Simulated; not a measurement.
## Strain response of NbZn3

All numbers below come from DFT PBEsol, scalar-relativistic, plane waves, PAW. (420 eV cutoff, 14×14×14 k-mesh, Gaussian smearing of 0.10 eV, no spin polarisation)

The relaxed crystal:

```
Nb Zn
1.0
     3.87790    0.00000    0.00000
     0.00000    3.87790    0.00000
     0.00000    0.00000    3.87790
Nb Zn
1 3
Direct
  0.00000 0.00000 0.00000
  0.00000 0.50000 0.50000
  0.50000 0.00000 0.50000
  0.50000 0.50000 0.00000
```

Deformation: c alone is stretched, the rest of the cell is held and the atoms relax, all within the symmetry that the strain leaves. Energies are extrapolated to zero smearing.

```tsv
strain (%)	ΔE (meV/atom)	a (Å)	b (Å)	c (Å)
-6.0	39.9	3.878	3.878	3.645
-4.0	17.1	3.878	3.878	3.723
-2.0	4.0	3.878	3.878	3.800
+0.0	0.0	3.878	3.878	3.878
+2.0	3.9	3.878	3.878	3.955
+4.0	14.8	3.878	3.878	4.033
+6.0	32.2	3.878	3.878	4.111
```

What stiffness (1/V) d²E/dε² at zero strain does a cubic fit over all points give?

A cubic fit gives (1/V) d²E/dε² = 220 GPa at zero strain (the elastic constant along c at held a and b).

Time and hardware: 7 of the runs behind this (PBEsol single point; inputs of 4 atoms) took 14 to 32 s of wall time each (median 26 s), on one thread of Arm Neoverse V2. The hosts were shared, so the times are rough. The program was a development build.
